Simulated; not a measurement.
Density of states of a SnAu₅ cell (a crystal with Au and Sn atoms exchanged, relaxed), per eV and atom, broadened by Gaussian smearing of width 0.1 eV and averaged over bins of 0.3 eV, from 8 eV under the Fermi level at most up to where the solved bands end.

Method: DFT PBE, scalar-relativistic, plane waves, PAW.

Cutoff 420 eV; k points 5×5×5 on the computed 24-atom cell (Γ-centred); Gaussian smearing, width 0.10 eV; no spin polarisation.

```
CELL_PARAMETERS angstrom
-5.25803 -3.17692 4.75777
5.16647 -2.93743 4.80737
0.16163 6.11876 4.78527
ATOMIC_POSITIONS crystal
Au 0.00863 0.99662 0.99451
Au 0.50384 0.49565 0.99306
Sn 0.47974 0.97856 0.51481
Au 0.00182 0.49589 0.49992
Au 0.66779 0.67226 0.67673
Au 0.15833 0.17190 0.67312
Sn 0.16454 0.66120 0.17400
Sn 0.68299 0.15821 0.14308
Au 0.33795 0.33082 0.34283
Au 0.83072 0.83023 0.34004
Au 0.84117 0.33736 0.83240
Au 0.33315 0.83288 0.84222
Au 0.50317 0.66739 0.31001
Au 0.00710 0.16154 0.32932
Au 0.00525 0.66651 0.83010
Au 0.48922 0.16923 0.83104
Au 0.33010 0.50683 0.66796
Au 0.83032 0.00511 0.66520
Au 0.83864 0.50071 0.15884
Au 0.33811 0.00672 0.16831
Sn 0.66922 0.35802 0.50603
Au 0.15540 0.83172 0.50556
Au 0.17248 0.33052 0.00635
Au 0.67390 0.82998 0.99611
```

```csv
E − E_F (eV),total,Au 5d,Au 6s,Sn 5p,Sn 5s
-7.80,0.035,0.004,0.022,0.006,0.002
-7.50,0.210,0.038,0.120,0.031,0.019
-7.20,0.277,0.071,0.140,0.039,0.024
-6.90,0.392,0.142,0.170,0.057,0.018
-6.60,0.630,0.322,0.212,0.079,0.011
-6.30,1.004,0.676,0.235,0.079,0.008
-6.00,1.420,1.142,0.191,0.072,0.007
-5.70,1.704,1.495,0.124,0.067,0.007
-5.40,1.827,1.656,0.081,0.067,0.007
-5.10,1.966,1.814,0.062,0.065,0.007
-4.80,2.103,1.955,0.058,0.060,0.008
-4.50,2.338,2.187,0.058,0.060,0.009
-4.20,2.522,2.362,0.064,0.059,0.010
-3.90,2.293,2.146,0.059,0.050,0.009
-3.60,1.964,1.835,0.049,0.043,0.010
-3.30,1.834,1.714,0.044,0.040,0.012
-3.00,1.704,1.600,0.038,0.034,0.012
-2.70,1.984,1.887,0.036,0.029,0.014
-2.40,2.159,2.059,0.041,0.028,0.019
-2.10,0.831,0.698,0.058,0.036,0.027
-1.80,0.446,0.288,0.065,0.047,0.030
-1.50,0.438,0.234,0.087,0.064,0.031
-1.20,0.415,0.188,0.096,0.077,0.026
-0.90,0.325,0.125,0.087,0.062,0.024
-0.60,0.356,0.118,0.103,0.076,0.024
-0.30,0.322,0.093,0.099,0.072,0.020
0.00,0.348,0.086,0.115,0.078,0.019
0.30,0.340,0.076,0.115,0.081,0.017
0.60,0.290,0.056,0.105,0.066,0.014
0.90,0.284,0.049,0.101,0.067,0.015
1.20,0.305,0.045,0.116,0.070,0.017
1.50,0.298,0.040,0.108,0.076,0.013
```

The columns after the total are the largest Löwdin projections on the valence shells of the potentials, so they needn't add up, and the weight of a shell that a potential lacks goes to other orbitals. The cell has no gap on the mesh.

Spin-orbit coupling is left out, which matters for the bands of heavy elements.

Cost: 2 runs of about 46 core-minutes in all (earlier runs that led there not counted), on Arm Neoverse V2 (shared hosts).